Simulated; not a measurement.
A relaxation computed with an electronic-structure code, from input to last step.

```yaml
crystal:
  lattice:
    - [1.6440686887, 0.9492035, 7.5343696385]
    - [-1.6440686887, 0.9492035, 7.5343696385]
    - [0.0, -1.898407, 7.5343696385]
  atoms:
    - { symbol: Sn, position: [0.0, 0.0, 0.0] }
    - { symbol: Zr, position: [0.2217920793, 0.2217920793, 0.2217920793] }
    - { symbol: Zr, position: [0.7782079207, 0.7782079207, 0.7782079207] }
basis:
  ecutwfc: 420
kpoints:
  mp_grid: { grid: [15, 15, 15] }
hamiltonian:
  xc: pbe
scf:
  occupations: { method: gaussian, width: 0.1 }
output:
  forces: true
  stress: true
  eigenvalues: true
relax:
  adjacent_minimum: "off"
  f_tol: 0.01
  max_steps: 60
  cell: { stress_tol: 0.1 }
```

```bash
dft run input.yaml --threads 1 --pin off --max-ram 1331MiB --backend cpu --events-out ev --progress --plain --runs-dir out
```

These are results of DFT PBE, scalar-relativistic, plane waves, PAW, not measurements.

Of 4 frames 3 are shown, positions in Å and forces in eV/Å; the SCF threshold varies from step to step. Steps run on the plane waves of an earlier cell, with a Pulay correction in the pressure. The basis is chosen afresh for the last frame, the zero of the energies, and at times for earlier ones too; energy and pressure step there, also at an unchanged geometry.

```xyz
3
Lattice="1.6441 0.9492 7.5344 -1.6441 0.9492 7.5344 0.0000 -1.8984 7.5344" Properties=species:S:1:pos:R:3:forces:R:3 pbc="T T T" step=1 free_energy_over_end_meV_per_atom=0.28 pressure_GPa=0.09
Sn    0.0000    0.0000    0.0000    0.0000    0.0000    0.0000
Zr    0.0000    0.0000    5.0132    0.0000    0.0000    0.0124
Zr    0.0000    0.0000   17.5899    0.0000    0.0000   -0.0124
3
Lattice="1.6504 0.9529 7.4940 -1.6504 0.9529 7.4940 0.0000 -1.9058 7.4940" Properties=species:S:1:pos:R:3:forces:R:3 pbc="T T T" step=2 free_energy_over_end_meV_per_atom=0.04 pressure_GPa=-0.05
Sn    0.0000    0.0000    0.0000    0.0000    0.0000    0.0000
Zr    0.0000    0.0000    4.9891    0.0000    0.0000   -0.0143
Zr    0.0000    0.0000   17.4928    0.0000    0.0000    0.0143
3
Lattice="1.6489 0.9520 7.5021 -1.6489 0.9520 7.5021 0.0000 -1.9040 7.5021" Properties=species:S:1:pos:R:3:forces:R:3 pbc="T T T" step=4 free_energy_over_end_meV_per_atom=0.00 pressure_GPa=0.01
Sn    0.0000    0.0000    0.0000    0.0000    0.0000    0.0000
Zr    0.0000    0.0000    4.9928    0.0000    0.0000    0.0057
Zr    0.0000    0.0000   17.5135    0.0000    0.0000   -0.0057
```

The PBE cell relaxation behind this (3 atoms in its input) needed 41 s on one thread (processor not recorded). The program was a development build.
